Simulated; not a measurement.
Polymorphs of CsCl, each relaxed with DFT-LDA with PAW potentials:

A: CsCl type (Pm-3m)
a = b = c = 3.9694 Å, α = β = γ = 90.00°

```csv
atom,site,symmetry,x,y,z
Cs,1a,m-3m,0.0000,0.0000,0.0000
Cl,1b,m-3m,0.5000,0.5000,0.5000
```

B: rock salt (Fm-3m)
a = b = c = 6.737 Å, α = β = γ = 90.00°

```json
[
 {"atom": "Cs", "site": "4a", "symmetry": "m-3m", "x": "0.0000", "y": "0.0000", "z": "0.0000"},
 {"atom": "Cl", "site": "4b", "symmetry": "m-3m", "x": "0.5000", "y": "0.5000", "z": "0.5000"}
]
```

Put the candidates in order of energy per atom at 0 K, lowest first, for LDA.

A (+0 meV/atom), B (+29 meV/atom)

Give each one's gap.

A 4.99 eV; B 4.73 eV.

Not the usual ambient phase: B. All cells were relaxed under the symmetry of their starts (and spin orders); stability against distortions was not tested throughout. Scalar-relativistic: spin–orbit coupling is off unless named, which matters more the heavier the elements.

Energies hold the estimated change up to a 700 eV cutoff; steps of a few meV lie near the error of the meshes.

Potentials: the later of the program's two PAW sets.
